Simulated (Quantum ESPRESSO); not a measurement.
**ScF₃ (changed cell): field gradients at the nuclei**

```
ScF3
1.0
    2.85684     1.64940     2.33115
   -2.85684     1.64940     2.33115
    0.00000    -3.29879     2.33115
Sc F
1 3
Cartesian
  0.00000   0.00000   0.00000
  1.40291  -2.42990   3.49672
  1.40291   2.42990   3.49672
 -2.80581   0.00000   3.49672
```
The cell was made here from a computed Materials Project entry: F2 and its equivalents moved by 0.04 Å along (-0.50, 0.87, 0.00), space group kept. The parent is ScF3 in R32; whether this form has been observed was not checked. Stability against distortions was not tested. The run has no spin polarisation.

Convention: |Vzz| is the largest principal value, η_Q = (Vxx − Vyy)/Vzz, |C_Q| = |eQVzz/h|. Cores are frozen. Against all-electron runs on small test molecules, this scheme's |Vzz| missed by −6 to +4 % (−29 % in KF) on F. The structure is static (0 K, no zero-point motion).

Quadrupole moments taken as inputs (sizes, barn, from the tables of PySCF and pymatgen): ⁴⁵Sc 0.22.

**Question.** What do the calculations give at each independent site (field gradients by a PBE PAW density (pw.x of a modified build of Quantum ESPRESSO, JTH datasets) with the all-electron reconstruction of Petrilli and co-workers, 22.5 Ha, k-mesh 6×6×6 through Γ)?

**Answer.** 
| site | site symmetry | Vzz (10²¹ V/m²) | η_Q | ∣C_Q∣ (MHz) |
|---|---|---|---|---|
| Sc (atom 1) | 32 | under 0.2 | – | under 1.0 (⁴⁵Sc) |
| F (atoms 2, 3, 4) | 2 | 6.18 | 0.00 | – |
